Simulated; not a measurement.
A run. Input:

Input:
```yaml
crystal:
  lattice:
    - [2.7165932112, 1.5684258218, 4.7782734355]
    - [-2.7165932112, 1.5684258218, 4.7782734355]
    - [0.0, -3.1368516436, 4.7782734355]
  atoms:
    - { symbol: Zn, position: [0.5010377843, 0.5010377843, 0.5010377843] }
    - { symbol: Zn, position: [0.0010377843, 0.0010377843, 0.0010377843] }
    - { symbol: Pb, position: [0.2193195944, 0.2193195944, 0.2193195944] }
    - { symbol: Pb, position: [0.7193195944, 0.7193195944, 0.7193195944] }
    - { symbol: O, position: [0.8027714029, 0.1283718008, 0.3992064176] }
    - { symbol: O, position: [0.3992064176, 0.8027714029, 0.1283718008] }
    - { symbol: O, position: [0.1283718008, 0.3992064176, 0.8027714029] }
    - { symbol: O, position: [0.8992064176, 0.6283718008, 0.3027714029] }
    - { symbol: O, position: [0.6283718008, 0.3027714029, 0.8992064176] }
    - { symbol: O, position: [0.3027714029, 0.8992064176, 0.6283718008] }
kpoints:
  mp_grid: { grid: [9, 9, 9] }
  band_path:
    path:
      - [[0.0, 0.0, 0.0], [0.5, 0.5, 0.5], [0.7615051783, 0.2384948217, 0.5]]  # Γ-T-H_2
      - [[0.5, -0.2384948217, 0.2384948217], [0.5, 0.0, 0.0], [0.0, 0.0, 0.0], [0.3692474108, -0.3692474108, 0.0]]  # H_0-L-Γ-S_0
      - [[0.6307525892, 0.0, 0.3692474108], [0.5, 0.0, 0.5], [0.0, 0.0, 0.0]]  # S_2-F-Γ
    npoints: 16
basis: { xc_grid: 2 }
hamiltonian:
  xc: pbesol
  pseudopotentials: { kind: paw }
scf:
  n_extra_bands: 20
  convergence: { dr2_threshold: 0.0000000001 }
  occupations: { method: gaussian, width: 0.05 }
checkpoint: { write: metal.run }
output:
  forces: true
  stress: true
  eigenvalues: true
  cutoff_correction: 700 eV
  dos:
    e_range: [-15.0, 12.0]
    de: 0.05
    nscf_kmesh: { grid: [14, 14, 14] }
    projected: { site_lists: { cell: [O, Pb, Zn] } }
```

Output (shortened):

```
Pseudopotential: Zn, paw, valence charge 12
Pseudopotential: Pb, paw, valence charge 14
Pseudopotential: O, paw, valence charge 6
Functional definition: PBEsol
Crystal: 10 atoms, lattice volume = 122.155 Å³
Basis set: ecut = 420 eV, 2361 PW (Γ), exchange–correlation on 80×80×80 points (8 copies of the dense FFT grid, shifted against one another)
Bands: 64, of which v1, the nominal top of the filled ones, is band 44 counted from 1 (43 counted from 0)
Symmetry: 6 space group operations
Space group: R3c (ITA 161), of the structure as read, at distance tolerance 5.0e-5 Å
k-points: 85 of 729 (time reversal used)
SCF iter   1: F=—  HF=-33432.535279 eV  |F-HF|=—  |Δ(HF+E_count)|=         —  Δρ=1.71e-2  dr2=2.89e-1  ethr=1.77e-3  ⟨swp⟩=6.4  Hψ=25264  notcnv=0  defer=711
preconditioner: auto → Resta (q_TF=auto, 2.583 Å⁻¹)
SCF iter   2: F=—  HF=-33432.455269 eV  |F-HF|=—  |Δ(HF+E_count)|=   8.00e-2  Δρ=3.11e-3  dr2=6.76e-3  ethr=3.28e-4  ⟨swp⟩=3.4  Hψ=11246  notcnv=0  defer=1215
SCF iter   3: F=—  HF=-33432.453603 eV  |F-HF|=—  |Δ(HF+E_count)|=   1.67e-3  Δρ=1.35e-3  dr2=1.89e-3  ethr=7.68e-6  ⟨swp⟩=2.9  Hψ=9466  notcnv=0  defer=1215
SCF iter   4: F=—  HF=-33432.453510 eV  |F-HF|=—  |Δ(HF+E_count)|=   9.34e-5  Δρ=7.60e-4  dr2=3.81e-4  ethr=2.14e-6  ⟨swp⟩=2.0  Hψ=7351  notcnv=0  defer=1215
SCF iter   5: F=—  HF=-33432.453359 eV  |F-HF|=—  |Δ(HF+E_count)|=   1.51e-4  Δρ=1.89e-4  dr2=3.18e-5  ethr=4.33e-7  ⟨swp⟩=2.0  Hψ=6469  notcnv=0  defer=1215
SCF iter   6: F=—  HF=-33432.453365 eV  |F-HF|=—  |Δ(HF+E_count)|=   5.87e-6  Δρ=4.33e-5  dr2=2.12e-6  ethr=3.61e-8  ⟨swp⟩=2.4  Hψ=7599  notcnv=0  defer=1215
SCF iter   7: F=—  HF=-33432.453369 eV  |F-HF|=—  |Δ(HF+E_count)|=   4.37e-6  Δρ=9.40e-6  dr2=7.74e-8  ethr=2.41e-9  ⟨swp⟩=2.1  Hψ=7752  notcnv=0  defer=1215
SCF iter   8: F=—  HF=-33432.453369 eV  |F-HF|=—  |Δ(HF+E_count)|=   6.08e-8  Δρ=1.72e-6  dr2=5.21e-9  ethr=8.80e-11  ⟨swp⟩=2.3  Hψ=7744  notcnv=0  defer=1215
SCF iter  10: F=-33432.453369 eV  HF=-33432.453369 eV  |F-HF|=0.00e0  |Δ(HF+E_count)|=  8.73e-11  Δρ=1.30e-7  dr2=2.18e-11  ethr=1.00e-12  ⟨swp⟩=14.2  Hψ=35493  notcnv=0
the last iteration of the SCF fills more bands at one k-point than at another …
SCF 1 converged in 10 iterations: F = -33432.453369 eV  dr2 = 2.18e-11
NSCF: frozen V_eff on 115 k-points
NSCF: frozen V_eff on 288 k-points
SCF converged after 10 iterations
Free energy (F): -33432.453369 eV
Harris-Foulkes:  -33432.453369 eV  (|F-HF|=0.00e0)
Internal energy: -33432.453156 eV  (E = F + TS)
E sigma→0 (E₀):  -33432.453263 eV
Entropy (-TS):   -0.000213 eV (-0.021 meV/atom)
Estimated correction to a cutoff of 700 eV: -0.049488 eV
Fermi energy:    8.939916 eV
--- Per-component energies (eV) ---
  E_band       = 82.478916
  E_kinetic    = 1889.659786
  E_local      = -6946.390696  (includes V_loc(G=0)·N_el)
  E_nonlocal   = 2248.233435
  E_hartree    = 2769.485672
  E_xc         = -1135.325922
  E_vxc        = -918.745079  (∫ρ·V_xc dr)
  E_paw        = -25039.305160  (= ΣΔE_a)
  E_vpaw       = -1729.263890  (= ΣTr[D̂ρ^β])
  E_aug_tail   = 0.013755  (compensation charges beyond the density's cutoff)
  E_ewald      = -7220.754698
  E_core_change = 1.930670  (= ΣΔE_core)
  E_smearing   = -0.000213  (= −TS)
  E_closure    =  0.000000  (closes the sum)
  Σ components = -33432.453369   (vs F -33432.453369, Δ=0.00e0)
  [band-id]    e_kinetic+e_local+e_nonlocal+2·e_hartree+e_vxc+e_vpaw+e_augmentation_tail = 82.478656   (vs E_band 82.478916, Δ=-2.60e-4)
--- Forces (eV/Å), atoms counted from 1 ---
  atom   1  Zn     0.00000000     0.00000000    -0.00152069
  atom   2  Zn     0.00000000     0.00000000    -0.00152069
  atom   3  Pb     0.00000000     0.00000000     0.00007880
  atom   4  Pb     0.00000000     0.00000000     0.00007880
  atom   5  O      0.00014398    -0.00095032     0.00048087
  atom   6  O      0.00075101     0.00059985     0.00048087
  atom   7  O     -0.00089499     0.00035047     0.00048087
  atom   8  O      0.00089499     0.00035047     0.00048087
  atom   9  O     -0.00014398    -0.00095032     0.00048087
  atom  10  O     -0.00075101     0.00059985     0.00048087
  max |Σ_I F_I| component: 1.47e-6 eV/Å
--- Stress (GPa, compression-positive) ---
       -0.005105       0.000000       0.000000
        0.000000      -0.005105       0.000000
        0.000000       0.000000      -0.008438
  P = ⅓ Tr σ = -0.0062 GPa (-0.062 kbar)
--- Band table (eV; the first three rows and the last of 85) ---
  k-point 0: bands = ["-9.5532", "-9.0424", "-9.0424", "-8.2707", "-8.0448", "-8.0448", "-6.6966", "-6.6966", "-6.5094", "-6.4388", "-6.4388", "-6.3631", "-6.3631", "-6.1733", "-4.8440", "-4.8440", "0.1888", "3.3329", "3.3329", "3.6178", "3.7535", "3.8202", …
  k-point 1: bands = ["-9.5138", "-9.0303", "-9.0180", "-8.3156", "-8.1029", "-8.0656", "-6.6893", "-6.6727", "-6.5136", "-6.4450", "-6.4432", "-6.3722", "-6.3141", "-6.1310", "-4.8981", "-4.8846", "0.2448", "3.0061", "3.3614", "3.6589", "3.7284", "3.8448", …
  k-point 2: bands = ["-9.4020", "-8.9937", "-8.9449", "-8.4303", "-8.2461", "-8.1390", "-6.6692", "-6.6273", "-6.5249", "-6.4600", "-6.4509", "-6.3986", "-6.1755", "-6.0099", "-5.0462", "-5.0005", "0.4136", "2.4754", "3.4672", "3.7174", "3.7402", "3.9301", …
  k-point 84: bands = ["-8.9928", "-8.9134", "-8.7219", "-8.6817", "-8.6117", "-8.5084", "-6.5384", "-6.5282", "-6.5269", "-6.5191", "-6.4327", "-6.4129", "-5.8320", "-5.7245", "-5.4301", "-5.3771", "1.5248", "1.6607", "3.8030", "3.8105", "3.8897", "3.8965", …
```

Cost: roughly 6 core-minutes on shared cores.

The workflow started from a Materials Project entry (that database holds measured and hypothetical structures alike); the Crystallography Open Database copy checked does not list it. Whether it is the stable phase at ambient conditions was not checked. The cell was relaxed with PBEsol under the symmetry of its start; of distortions, only those at the zone centre were tested. A small band overlap can be real or an error of a semilocal functional. Scalar-relativistic: spin–orbit coupling is off unless named, which matters more the heavier the elements.

Potentials: the later of the program's two PAW sets.

The program is a plane-wave DFT code.
